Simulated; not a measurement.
Values for one crystal, relaxed and computed with DFT-PBE with PAW potentials; other levels are named.

```yaml
volume_per_atom: 8.34 Å³
electronic_character: metallic (no gap)
Formation energy from the elements (no fitted shifts): 0.53 eV/atom
Pressure derivative B′: 4.5
Density of states at the Fermi level: 0.19 states/eV per atom (mean over ±0.08 eV)
Bulk modulus (Birch–Murnaghan fit): 244 GPa
```

Q: Which compound is it?
A) SiRu, P-6m2 (Ru on 1a, Si on 1f)
B) SiNi3, Cu3Au type
C) SiMo, CsCl type
D) SiC, rock salt

A: D, SiC, rock salt

Space group Fm-3m (rock salt). This is a known high-pressure phase of the composition, computed here at zero pressure and temperature. The PBE relaxation kept the symmetry of its start; whether a distortion lowers the energy is not shown. The volume moved by -25 % from the start of the relaxation. Its formation energy is positive at this level, so the cell may be metastable or incomplete. The references are the lowest solids computed at this level, not always the standard phases.

Potentials: the later of the program's two PAW sets.
